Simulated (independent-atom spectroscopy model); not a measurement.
Calculated: angle-resolved photoelectron peak ratio of a uniform film on a substrate, with effective attenuation lengths from TPP-2M inelastic mean free paths (nominal band gaps) corrected for elastic scattering by the single-scattering albedo, Dirac-Hartree-Slater cross sections, magic-angle geometry in the dipole approximation. Angles are from the surface normal. Film LiNbO₃ (4.53 g/cm³) on GaN (6.15 g/cm³), photon energy 5414.7 eV, peaks Nb 2p3/2 (film) and Ga 2s (substrate).

Attenuation lengths: 4.55 nm for the film peak in the film, 5.92 nm for the substrate peak in the film and 5.36 nm in the substrate.

Q: The model is R = R∞·[1 − exp(−d/(L_f cos θ))]/exp(−d/(L_s cos θ)), with L_f and L_s the lengths of the film and substrate peaks in the film, and R∞ = 1.196 the ratio of the two bulk signals. How thick is the film?

| emission angle (°) | film/substrate ratio |
| --- | --- |
| 0 | 0.340 |
| 10 | 0.346 |
| 20 | 0.363 |
| 30 | 0.397 |
| 40 | 0.454 |
| 45 | 0.496 |
| 50 | 0.552 |
| 55 | 0.628 |

A: d = 1.2 nm. At normal emission 1 − exp(−d/L_f) = 0.232 and exp(−d/L_s) = 0.816, which gives R ≈ 0.340.
